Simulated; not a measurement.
# Sr₂Al and its competing phases

Level of theory: DFT PBE, scalar-relativistic, plane waves, PAW. Settings: cutoff 420 eV, Γ-centred meshes spaced at most about 0.3 Å⁻¹, and about 0.25 Å⁻¹ or finer for metals (2π included), Gaussian smearing. No spin polarisation.

Formation energies are uncorrected and refer to the elements' standard structures at the same level.

These are static total energies at zero pressure.

The competitors are the elements and 4 reference phases of this chemical system (from databases or known types: Sr2Al, Sr5Al9, SrAl2, SrAl4), relaxed at the same level; other known phases may be missing.

The candidate was reached from: Rb2S type (Fm-3m).

```cif
data_structure
_symmetry_space_group_name_H-M 'P 1'
_symmetry_Int_Tables_number 1
_cell_length_a 5.6427
_cell_length_b 5.6427
_cell_length_c 5.6427
_cell_angle_alpha 60.000
_cell_angle_beta 60.000
_cell_angle_gamma 60.000
_cell_volume 127.04
loop_
_atom_site_label
_atom_site_type_symbol
_atom_site_fract_x
_atom_site_fract_y
_atom_site_fract_z
_atom_site_occupancy
Sr1 Sr 0.25000 0.25000 0.25000 1
Sr2 Sr 0.75000 0.75000 0.75000 1
Al1 Al 0.00000 0.00000 0.00000 1
```

Task: Is it stable, and against what?

Result: Not stable. Its formation energy is 0.031 eV/atom. The lowest competing mixture at this composition is this:

```json
{"phase": "Sr", "space group": "-", "source": "element", "share of atoms": "0.4815", "ΔE_f (eV/atom)": "0.000"}
{"phase": "Sr5Al9", "space group": "R-3m (No. 166)", "source": "Materials Project", "share of atoms": "0.5185", "ΔE_f (eV/atom)": "-0.258"}
```

The mixture lies at -0.134 eV/atom, and the candidate lies 165 meV/atom above it. The candidate matches no cell in the subsets of the Crystallography Open Database and the Materials Project at hand. It is metastable at best. Whether it is a true minimum wasn't tested by phonons. It has the fluorite type.
